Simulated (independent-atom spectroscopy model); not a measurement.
Electron-excited X-ray lines of Li₇Ge₂

Material: Li₇Ge₂, density 2.423 g/cm³ (from a DFT-relaxed cell). Calculated thin-foil intensities (RBEB ionisation, xraylib yields and rates) for an ideal detector. Only a fixed set of main lines is modelled (Kα, Kβ; from Sc Lℓ, Lη, Lα, Lβ1-4,6,15, Lγ1-3; from Gd Mα and Mβ, which are rough), and Siegbahn partners within 80 eV are merged at their weighted mean. Lines under 0.5 % are left out.

Conditions: 80 keV beam, spectrum up to 40 keV.

Peaks as energy (keV) (assignment, relative intensity): 1.037 (Ge Lℓ, 4.9), 1.068 (Ge Lη, 1.9), 1.188 (Ge Lα1,2, 100.0), 1.219 (Ge Lβ1, 42.2), 1.291 (Ge Lβ3,4, 5.5), 9.876 (Ge Kα1,2, 66.3), 10.980 (Ge Kβ1,3, 9.5).

No peak is listed for Li: its lines are not excited, lie outside the range or fall under the cut.
